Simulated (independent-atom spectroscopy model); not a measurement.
X-ray reflectivity of BaTiO₃ / MgO / La₂O₃ / Ir / Si

Calculated: specular X-ray reflectivity by Parratt recursion with Névot-Croce roughness and Henke factors; no beam divergence or background; θ is the grazing angle of incidence, not 2θ. Photon energy 6930.3 eV; layers from the top.

```
 layer  density (g/cm³)  thickness (nm)  roughness of its top (nm)
BaTiO₃             5.71            28.3                       0.22
   MgO             3.51              14                       0.82
 La₂O₃             6.14             2.1                       0.63
    Ir             20.9            5.33                       0.31
    Si             2.33       substrate                       0.16
```

```
θ (°)  log₁₀ R
 0.07    -0.02
 0.09    -0.03
 0.11    -0.04
 0.13    -0.05
 0.15    -0.05
 0.17    -0.06
 0.19    -0.07
 0.21    -0.08
 0.23    -0.09
 0.25    -0.11
 0.27    -0.13
 0.29    -0.15
 0.31    -0.18
 0.33    -0.22
 0.35    -0.30
 0.37    -0.36
 0.39    -0.58
 0.41    -1.16
 0.43    -0.76
 0.45    -0.73
 0.47    -1.45
 0.49    -1.38
 0.51    -0.76
 0.53    -0.86
 0.55    -1.47
 0.57    -1.11
 0.59    -0.76
 0.61    -0.80
 0.63    -1.12
 0.65    -1.32
 0.67    -1.00
 0.69    -0.90
 0.71    -1.07
 0.73    -1.42
 0.75    -1.32
 0.77    -1.08
 0.79    -1.09
 0.81    -1.32
 0.83    -1.60
 0.85    -1.45
```

The reflectivity stays below one half from 0.37° on. Away from its ends the grid shows 6 minima deeper than 0.02 in log₁₀ R, and log₁₀ R is -1.5 at 0.85°.
